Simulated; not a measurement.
## Data sheet: Ru2C (DFT)

Ru2C:
```cif
data_C2Ru4
_chemical_formula_sum 'Ru4 C2'
_space_group_name_H-M_alt 'P 1'
_space_group_IT_number 1
_cell_length_a 3.76197
_cell_length_b 3.76197
_cell_length_c 4.79848
_cell_angle_alpha 90.000
_cell_angle_beta 90.000
_cell_angle_gamma 90.000
loop_
_space_group_symop_operation_xyz
  'x, y, z'
loop_
_atom_site_label
_atom_site_type_symbol
_atom_site_fract_x
_atom_site_fract_y
_atom_site_fract_z
_atom_site_occupancy
Ru1 Ru 0.00000 0.00000 0.00000 1
Ru2 Ru 0.50000 0.50000 0.00000 1
Ru3 Ru 0.50000 0.00000 0.41581 1
Ru4 Ru 0.00000 0.50000 0.58419 1
C1 C 0.50000 0.00000 0.81723 1
C2 C 0.00000 0.50000 0.18277 1
```

Space group P4/nmm (No. 129); conventional cell a = b = 3.7620 Å, c = 4.7985 Å, α = β = γ = 90.00°.

Method: PBEsol (plane waves, PAW). Structure relaxed to zero pressure with the same functional. Other levels are named where they apply.

**Cell and energy**

```
Property                                                     Result
-----------------------------------------------------  ------------
Volume per atom                                            11.32 Å³
Density                                                 10.47 g/cm³
Formation energy from the elements (no fitted shifts)  0.49 eV/atom
```

**Electronic structure**

```
Property                                                                     Value
------------------------------------  --------------------------------------------
Electronic character                                             metallic (no gap)
Density of states at the Fermi level  0.87 states/eV per atom (mean over ±0.08 eV)
Gap with spin–orbit coupling                                       none (metallic)
```

**Mechanics**

```
Item                                  Value
----------------------------------  -------
Bulk modulus (Birch–Murnaghan fit)  315 GPa
Pressure derivative B′                  4.9
```

**Phonons**

```
Property                                       Result
-----------------------------  ----------------------
Highest zone-centre frequency               768 cm^-1
Zone-centre stability          no imaginary mode at Γ
```

A made-up cell: these elements were put on the sites of a structure type; neither database checked (COD, Materials Project) lists it. Whether it is the stable phase at ambient conditions was not checked. Symmetry was held in the PBEsol relaxation. The run is not spin-polarised. As this level gives no gap, phonon frequencies hold no LO–TO term and depend on the k-mesh and smearing (Fermi–Dirac, 0.1 eV here). The references are the lowest solids computed at this level, not always the standard phases. Spin–orbit coupling is left out wherever it is not named.

Potentials: the earlier of the program's two PAW sets. The files were generated under PBE; for other functionals the program regenerates the frozen cores, and for LDA and PBEsol the local potential too.
